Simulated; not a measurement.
CHCl3 on a (111) slab of TiC (Fm-3m (No. 225)), 6 planes, outer planes Ti (top) and C (bottom), 1 a cell of 31.9 Å², relaxed and still whole (its atoms last):

```yaml
crystal:
  lattice:
    - [6.06863, 0.00000, 0.00000]
    - [-3.03432, 5.25559, 0.00000]
    - [0.00000, 0.00000, 25.89587]
  atoms:
    - { symbol: C, position: [0.16667, 0.33333, 0.30893] }
    - { symbol: C, position: [0.16667, 0.83333, 0.30893] }
    - { symbol: C, position: [0.66667, 0.33333, 0.30893] }
    - { symbol: C, position: [0.66667, 0.83333, 0.30893] }
    - { symbol: Ti, position: [0.33333, 0.16667, 0.35677] }
    - { symbol: Ti, position: [0.33333, 0.66667, 0.35677] }
    - { symbol: Ti, position: [0.83333, 0.16667, 0.35677] }
    - { symbol: Ti, position: [0.83333, 0.66667, 0.35677] }
    - { symbol: C, position: [0.50000, 0.50000, 0.40460] }
    - { symbol: C, position: [0.50000, 0.00000, 0.40460] }
    - { symbol: C, position: [0.00000, 0.50000, 0.40460] }
    - { symbol: C, position: [0.00000, 0.00000, 0.40460] }
    - { symbol: Ti, position: [0.66583, 0.33289, 0.45168] }
    - { symbol: Ti, position: [0.66667, 0.83333, 0.45191] }
    - { symbol: Ti, position: [0.16711, 0.33295, 0.45168] }
    - { symbol: Ti, position: [0.16705, 0.83417, 0.45168] }
    - { symbol: C, position: [0.83290, 0.66697, 0.50348] }
    - { symbol: C, position: [0.83303, 0.16593, 0.50348] }
    - { symbol: C, position: [0.33407, 0.66710, 0.50348] }
    - { symbol: C, position: [0.33333, 0.16667, 0.50435] }
    - { symbol: Ti, position: [0.00000, 0.50000, 0.54268] }
    - { symbol: Ti, position: [0.99890, 0.99972, 0.54471] }
    - { symbol: Ti, position: [0.50082, 0.50110, 0.54471] }
    - { symbol: Ti, position: [0.50028, 0.99918, 0.54471] }
    - { symbol: Cl, position: [0.72258, 0.50398, 0.70147] }
    - { symbol: C, position: [0.99999, 0.50000, 0.68175] }
    - { symbol: Cl, position: [0.28139, 0.77741, 0.70147] }
    - { symbol: Cl, position: [0.99601, 0.21860, 0.70147] }
    - { symbol: H, position: [0.99999, 0.49999, 0.63902] }
```

Computed with DFT PBE+D3(BJ), scalar-relativistic, plane waves, PAW. Plane waves to 420 eV, a k mesh through Γ of 4×4×1 on the computed 29-atom cell and Gaussian smearing (0.10 eV); no spin polarisation. A dipole correction removes the field between periodic images along c.

It binds with 0.56 eV a molecule against the clean slab and the free molecule (no zero-point or thermal terms); its shortest contact is H–Ti 2.50 Å. Take first-order desorption with no barrier to adsorption, no reaction on the face and an assumed prefactor of 10^13 s⁻¹.

Problem. How long does a molecule stay at 573 K?

Solution. τ = ν⁻¹·exp(E/k_BT) with k_BT = 0.0494 eV: E/k_BT = 11.3, so τ ≈ 8×10^-9 s. At about one hit a site a second (10⁻⁶ mbar) the coverage is near τ × 1 s⁻¹, so a layer needs roughly 1×10^2 mbar.

Problem. Where does its peak lie in a desorption experiment heated at 1 K/s?

Solution. The peak obeys E/(k_B·T_p²) = (ν/β)·exp(−E/k_BT_p). Solving gives T_p ≈ 204 K (E/k_BT_p = 31.8). An error of 0.1 eV in E moves it by about 36 K, and larger molecules have larger prefactors, which lowers it.

Problem. Another start (heteroatom down) ends as Cl + Cl + HCCl with E_ads = -5.06 eV (negative is bound). What does this add?

Solution. The reacted state lies 4.49 eV below the whole molecule, and a relaxation reached it with no barrier from that start. The whole molecule may then be a precursor, and τ and T_p above hold only if it doesn't react first.

Wall-clock times, where recorded: PBE+D3(BJ) cell relaxation (2 atoms), 3.3 s; PBE+D3(BJ) single point (3 runs, 5 to 29 atoms), 7.9 to 47 s each; PBE+D3(BJ) relaxation (4 runs, 5 to 29 atoms), 18 s to 44 min each. They ran on 4 threads of various Arm Neoverse and Intel Xeon processors. Launch command of the longest: `dft run input.yaml --threads 4 --pin off --max-ram 10240MiB --backend cpu --events-out ev --progress --plain --runs-dir out`. This isn't a like-for-like benchmark. The hosts were shared with other jobs. The program was a development build.
